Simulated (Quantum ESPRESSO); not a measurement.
# Band energies of Te

```xyz
3
Lattice="4.3138 0.0000 0.0000 -2.1569 3.7359 0.0000 0.0000 0.0000 5.9808" Properties=species:S:1:pos:R:3 pbc="T T T"
Te    -0.6116     1.0594     1.9936
Te     1.5453     2.6765     0.0000
Te     1.2232     0.0000     3.9872
```

PBE (stringent potentials; Quantum ESPRESSO, PseudoDojo norm-conserving, 107 Ry, without SOC); path ΓMKΓALHA,LM,KH; energies in eV from the Fermi level.

```
k (1/Å)  point  band 32  band 33  band 34  band 35  band 36  band 37  band 38  band 39
-------  -----  -------  -------  -------  -------  -------  -------  -------  -------
0.00         Γ    -2.60    -2.60    -1.77    -1.77    -1.13     0.98     0.98     1.70
0.48              -4.26    -3.64    -2.07    -0.82    -0.76     0.61     0.88     2.23
0.84         M    -4.65    -4.01    -3.87    -0.87    -0.74     0.58     0.58     2.52
1.08              -4.64    -3.84    -3.77    -2.13    -2.08     1.81     2.05     3.45
1.33         K    -4.60    -3.43    -3.43    -3.28    -3.24     3.00     3.00     3.19
1.65              -4.89    -3.31    -2.60    -2.25    -2.23     2.10     2.28     2.41
2.08              -3.52    -2.73    -1.65    -0.72    -0.61     0.47     0.79     1.50
2.30         Γ    -2.60    -2.60    -1.77    -1.77    -1.13     0.98     0.98     1.70
2.61              -2.81    -2.52    -1.47    -1.15    -0.99     0.46     0.51     0.96
2.82         A    -2.65    -2.65    -1.28    -0.86    -0.86     0.26     0.36     0.36
3.14              -3.42    -2.91    -2.28    -1.88    -1.52     1.05     1.53     2.13
3.56              -3.75    -3.57    -2.72    -2.47    -0.67     0.70     1.95     2.62
3.66         L    -3.68    -3.67    -2.75    -2.49    -0.36     0.35     1.99     2.64
4.05              -5.24    -5.18    -1.04    -0.54    -0.09     0.34     0.95     1.20
4.15         H    -5.39    -5.39    -0.92    -0.03    -0.03     0.00     0.93     0.93
4.50              -4.71    -4.33    -1.93    -1.57    -0.45     0.64     1.94     1.97
4.86              -3.08    -2.91    -2.26    -2.06    -0.86     0.40     1.71     1.78
5.12         A    -2.65    -2.65    -1.28    -0.86    -0.86     0.26     0.36     0.36
5.12         L    -3.68    -3.67    -2.75    -2.49    -0.36     0.35     1.99     2.64
5.23              -4.04    -3.58    -2.56    -2.32    -1.02     1.03     1.79     2.53
5.65         M    -4.65    -4.01    -3.87    -0.87    -0.74     0.58     0.58     2.52
5.65         K    -4.60    -3.43    -3.43    -3.28    -3.24     3.00     3.00     3.19
6.17         H    -5.39    -5.39    -0.92    -0.03    -0.03     0.00     0.93     0.93
```

Along the path the PBE gap is only about 0.03 eV, below what this setup resolves reliably; no G0W0 run was built on it. Semilocal functionals shrink small gaps, and the order of the bands at the edge may be inverted.

Spin-orbit coupling is left out, which matters for elements this heavy: edges can move by tenths of an eV.

Geometry relaxed with PBE+D3(BJ).
